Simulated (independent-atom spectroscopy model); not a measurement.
X-ray reflectivity of NiO / InP

Model calculation of the specular X-ray reflectivity by Parratt recursion with Névot-Croce roughness and Henke factors; no beam divergence or background; θ is the grazing angle of incidence, not 2θ. Photon energy 10000 eV; layers from the top.

```csv
layer,density (g/cm³),thickness (nm),roughness of its top (nm)
NiO,5.96,5.97,0.86
InP,4.81,substrate,0.62
```

(θ (°), log₁₀ R): (0.100, -0.03), (0.150, -0.05), (0.200, -0.09), (0.250, -0.37), (0.300, -0.81), (0.350, -1.14), (0.400, -1.47), (0.450, -1.80), (0.500, -2.16), (0.550, -2.55), (0.600, -2.96), (0.650, -3.31), (0.700, -3.48), (0.750, -3.52), (0.800, -3.54), (0.850, -3.60), (0.900, -3.71), (0.950, -3.87), (1.000, -4.09), (1.050, -4.36), (1.100, -4.71), (1.150, -5.16), (1.200, -5.72), (1.250, -6.03), (1.300, -5.83), (1.350, -5.68), (1.400, -5.64), (1.450, -5.69), (1.500, -5.81), (1.550, -5.99), (1.600, -6.24), (1.650, -6.56), (1.700, -6.98), (1.750, -7.57), (1.800, -8.22), (1.850, -8.06), (1.900, -7.79), (1.950, -7.69), (2.000, -7.70), (2.050, -7.78), (2.100, -7.93), (2.150, -8.12), (2.200, -8.35), (2.250, -8.61), (2.300, -8.88)

The reflectivity stays below one half from 0.25° on. Away from its ends the grid shows 2 minima deeper than 0.02 in log₁₀ R, and log₁₀ R is -8.9 at 2.3°.
